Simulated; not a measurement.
Input:

Input:
```yaml
crystal:
  lattice:
    - [0.0, 2.4409546766, 2.4409546766]
    - [2.4409546766, 0.0, 2.4409546766]
    - [2.4409546766, 2.4409546766, 0.0]
  atoms:
    - { symbol: Y, position: [0.0, 0.0, 0.0] }
    - { symbol: N, position: [0.5, 0.5, 0.5] }
kpoints:
  mp_grid: { grid: [7, 7, 7] }
  band_path:
    path:
      - [[0.0, 0.0, 0.0], [0.5, 0.0, 0.5], [0.625, 0.25, 0.625]]  # Γ-X-U
      - [[0.375, 0.375, 0.75], [0.0, 0.0, 0.0], [0.5, 0.5, 0.5], [0.5, 0.25, 0.75], [0.5, 0.0, 0.5]]  # K-Γ-L-W-X
      - [[0.0, 0.0, 0.0], [0.0, 0.5, 0.5]]
    npoints: 5
hamiltonian:
  xc: hse06
  pseudopotentials: { paw: { folder: ./paw }, kind: paw }
scf:
  n_extra_bands: 8
  occupations: { method: fixed }
checkpoint: { write: static.run }
output:
  forces: true
  stress: true
  eigenvalues: true
  dos:
    e_range: [-15.0, 12.0]
    de: 0.05
    projected: { site_lists: { cell: [N, Y] } }
```

Output (shortened):

```
WARN output.stress: scf.convergence.dr2_threshold = 1e-7 eV (the SCF's general default) is looser than the 2e-10 eV advised for a printed stress (1e-10 eV for …
WARN output.stress: scf.exx.energy_threshold = 1e-6 eV is looser than the 2e-8 eV advised for a stress under a hybrid functional (1e-8 eV for each atom of the …
Pseudopotential: Y, paw, valence charge 11
Pseudopotential: N, paw, valence charge 5
Functional definition: HSE06
davidson cushion auto → on  (no smearing: the cushion is to keep the highest requested band from converging to the state above it …
Crystal: 2 atoms, lattice volume = 29.088 Å³
Basis set: ecut = 420 eV, 537 PW (Γ), exchange–correlation on 48×48×48 points (8 copies of the dense FFT grid, shifted against one another)
Bands: 16, of which v1, the nominal top of the filled ones, is band 8 counted from 1 (7 counted from 0)
Symmetry: 48 space group operations
Space group: Fm-3m (ITA 225), of the structure as read, at distance tolerance 3.1e-5 Å
k-points: 20 of 343
SCF iter   1: F=—  HF=-4236.221554 eV  |F-HF|=—  |Δ(HF+E_count)|=         —  Δρ=4.87e-2  dr2=9.60e-1  ethr=1.00e-1  ⟨swp⟩=5.7  Hψ=1021  notcnv=0
preconditioner: auto → none
SCF iter   2: F=—  HF=-4236.234876 eV  |F-HF|=—  |Δ(HF+E_count)|=   1.33e-2  Δρ=5.47e-2  dr2=7.58e-1  ethr=6.00e-3  ⟨swp⟩=3.1  Hψ=825  notcnv=0  defer=2
WARN: iter 2: σ=0 fill of 8 bands saw a band overlap (occupied 12.5849 eV > unoccupied 12.1894 eV) — on an unconverged iterate often a transient of an (band_overlap_at_count)
iter 3 solved again at ethr=4.03e-4 eV; its pass at ethr=4.74e-3 eV (dr2=6.45e-2 eV) is discarded
SCF iter   3: F=—  HF=-4236.090933 eV  |F-HF|=—  |Δ(HF+E_count)|=   1.44e-1  Δρ=1.58e-2  dr2=6.48e-2  ethr=4.03e-4  ⟨swp⟩=2.0  Hψ=1459  notcnv=0
SCF iter   4: F=—  HF=-4236.094529 eV  |F-HF|=—  |Δ(HF+E_count)|=   3.60e-3  Δρ=2.11e-3  dr2=1.12e-3  ethr=4.03e-4  ⟨swp⟩=2.0  Hψ=720  notcnv=0
SCF iter   5: F=—  HF=-4236.094949 eV  |F-HF|=—  |Δ(HF+E_count)|=   4.20e-4  Δρ=4.27e-4  dr2=2.08e-5  ethr=6.99e-6  ⟨swp⟩=2.9  Hψ=760  notcnv=0
SCF iter   6: F=-4236.094973 eV  HF=-4236.094973 eV  |F-HF|=4.16e-7  |Δ(HF+E_count)|=   2.40e-5  Δρ=6.52e-5  dr2=6.00e-7  ethr=1.30e-7  ⟨swp⟩=3.1  Hψ=915  notcnv=0
SCF 1 stopped early in 6 iterations: F = -4236.094973 eV  dr2 = 6.00e-7
Crystal: 2 atoms, lattice volume = 29.088 Å³
Exchange kernel: α = 0.2500, screened, ω = 0.2079 Å⁻¹, Wigner–Seitz truncation, v(0) = 1046.6623 eV·Å³, q-mesh 7×7×7, nearest image of the exchange supercell L …
Frozen-core exchange: fock
SCF iter   1: F=—  HF=-4238.584078 eV  |F-HF|=—  |Δ(HF+E_count)|=         —  Δρ=9.12e-3  dr2=4.06e-2  ethr=3.75e-8  ⟨swp⟩=7.1  Hψ=1861  notcnv=0
preconditioner: auto → none
SCF iter   2: F=—  HF=-4238.572051 eV  |F-HF|=—  |Δ(HF+E_count)|=   1.20e-2  Δρ=2.58e-3  dr2=2.28e-3  ethr=3.75e-8  ⟨swp⟩=5.0  Hψ=1546  notcnv=0
SCF iter   3: F=—  HF=-4238.578907 eV  |F-HF|=—  |Δ(HF+E_count)|=   6.86e-3  Δρ=8.56e-4  dr2=3.58e-4  ethr=3.75e-8  ⟨swp⟩=4.8  Hψ=1343  notcnv=0
SCF iter   4: F=-4238.578829 eV  HF=-4238.578829 eV  |F-HF|=7.66e-8  |Δ(HF+E_count)|=   7.82e-5  Δρ=1.01e-4  dr2=7.06e-6  ethr=3.75e-8  ⟨swp⟩=3.8  Hψ=1047  notcnv=0
SCF 2 stopped early in 4 iterations: F = -4238.578829 eV  dr2 = 7.06e-6
hybrid outer 1: dexx = +7.631e-3 eV, tail = 2.32e-5 eV
Crystal: 2 atoms, lattice volume = 29.088 Å³
Exchange kernel: α = 0.2500, screened, ω = 0.2079 Å⁻¹, Wigner–Seitz truncation, v(0) = 1046.6623 eV·Å³, q-mesh 7×7×7, nearest image of the exchange supercell L …
Frozen-core exchange: fock
SCF iter   1: F=—  HF=-4238.578936 eV  |F-HF|=—  |Δ(HF+E_count)|=         —  Δρ=1.31e-4  dr2=2.07e-6  ethr=7.26e-7  ⟨swp⟩=3.0  Hψ=753  notcnv=0
preconditioner: auto → none
SCF iter   2: F=—  HF=-4238.578935 eV  |F-HF|=—  |Δ(HF+E_count)|=   4.07e-7  Δρ=3.54e-5  dr2=2.51e-7  ethr=1.20e-8  ⟨swp⟩=3.0  Hψ=808  notcnv=0
SCF iter   3: F=—  HF=-4238.578936 eV  |F-HF|=—  |Δ(HF+E_count)|=   6.80e-7  Δρ=1.19e-5  dr2=6.43e-8  ethr=1.12e-9  ⟨swp⟩=3.1  Hψ=901  notcnv=0
SCF iter   4: F=-4238.578936 eV  HF=-4238.578936 eV  |F-HF|=3.04e-10  |Δ(HF+E_count)|=   1.64e-8  Δρ=1.07e-6  dr2=5.42e-9  ethr=3.80e-10  ⟨swp⟩=2.1  Hψ=724  notcnv=0
SCF 3 converged in 4 iterations: F = -4238.578936 eV  dr2 = 5.42e-9
  Residual-converged pass: ⟨swp⟩=3.0  Hψ=620  notcnv=0  max |occ|·‖R‖ = 2.4e-6 eV (tolerance 2.4e-6 eV)  dr2=5.44e-9  dr2_onsite=2.50e-11  max |Δocc| = 0.0e0
hybrid outer 2: dexx = +9.236e-7 eV, tail = 1.74e-8 eV, Δε = 2.22e-3 eV (about 6.66e-5 eV left of the loop's levels)
the search or the solves at the SCF's close seem to have found levels that the self-consistency loop had missed (the run counts 2) …
NSCF: frozen V_eff on 38 k-points
hybrid SCF converged: 2 outer / 8 inner (+6 warm-up), last move |dexx| = 9.24e-7 eV, tail = 1.74e-8 eV
Stability not checked (fock_operator)
Free energy (F): -4238.578936 eV
Frozen-core exchange: fock
Harris-Foulkes:  -4238.578936 eV  (|F-HF|=3.04e-10)
Internal energy: -4238.578936 eV  (E = F + TS)
E sigma→0 (E₀):  -4238.578936 eV
Fermi energy:    11.470026 eV
--- Per-component energies (eV) ---
  E_band       = -75.530639
  E_kinetic    = 446.241937
  E_local      = -575.225574  (includes V_loc(G=0)·N_el)
  E_nonlocal   = 59.359768
  E_hartree    = 181.124337
  E_xc         = -192.770484
  E_vxc        = -225.964905  (∫ρ·V_xc dr)
  E_exx        = -40.758779  (= α·E_x^exact, valence–valence)
  E_paw        = -2952.149655  (= ΣΔE_a)
  E_vpaw       = -60.674047  (= ΣTr[D̂ρ^β])
  E_aug_tail   = 0.000837  (compensation charges beyond the density's cutoff)
  E_ewald      = -1163.998579
  E_core_change = -0.402745  (= ΣΔE_core)
  E_smearing   =  0.000000  (= −TS)
  E_closure    = 0.000000  (closes the sum)
  Σ components = -4238.578936   (vs F -4238.578936, Δ=-9.09e-13)
  [band-id]    e_kinetic+e_local+e_nonlocal+2·e_hartree+e_vxc+2·e_exx+e_vpaw+e_augmentation_tail = -75.530867   (vs E_band -75.530639, Δ=-2.28e-4)
--- Forces (eV/Å), atoms counted from 1 ---
  atom   1  Y      0.00000000     0.00000000     0.00000000
  atom   2  N      0.00000000     0.00000000     0.00000000
  max |Σ_I F_I| component: 0.0 eV/Å
--- Stress (GPa, compression-positive) ---
        0.023767       0.000000       0.000000
        0.000000       0.023767       0.000000
        0.000000       0.000000       0.023767
  P = ⅓ Tr σ = 0.0238 GPa (0.238 kbar)
--- Band table (eV; the first three rows and the last of 20) ---
  k-point 0: bands = ["-32.0292", "-10.3199", "-10.3199", "-10.3199", "-2.9103", "11.4700", "11.4700", "11.4700", "15.7899", "15.7899", "15.7899", "16.8064", "17.8075", "17.8075", "23.5186", "36.7402"]
  k-point 1: bands = ["-32.0046", "-10.5981", "-10.3356", "-10.3356", "-2.5226", "10.2816", "10.8079", "10.8079", "15.9099", "16.3102", "16.3102", "17.9435", "18.8525", "18.8525", "24.8528", "33.3045"]
  k-point 2: bands = ["-31.9487", "-11.1535", "-10.3703", "-10.3703", "-1.6890", "8.3893", "9.7360", "9.7360", "16.5303", "17.6242", "17.6242", "19.7577", "21.0349", "21.0349", "26.9621", "30.3450"]
  k-point 19: bands = ["-31.8576", "-11.0357", "-11.0142", "-10.6610", "-1.8237", "8.8935", "9.6841", "9.7651", "16.0996", "17.5480", "20.4276", "20.6404", "21.9830", "25.4979", "26.0595", "26.7568"]
```

Cost: around 2.6 core-minutes (rough) on shared cores.

The cell was relaxed with HSE06 under the symmetry of its start. The run is not spin-polarised. Scalar-relativistic: spin–orbit coupling is off unless named, which matters more the heavier the elements.

Potentials: the earlier of the program's two PAW sets. The files were generated under PBE; for other functionals the program regenerates the frozen cores, and for LDA and PBEsol the local potential too.

The program is a plane-wave DFT code.
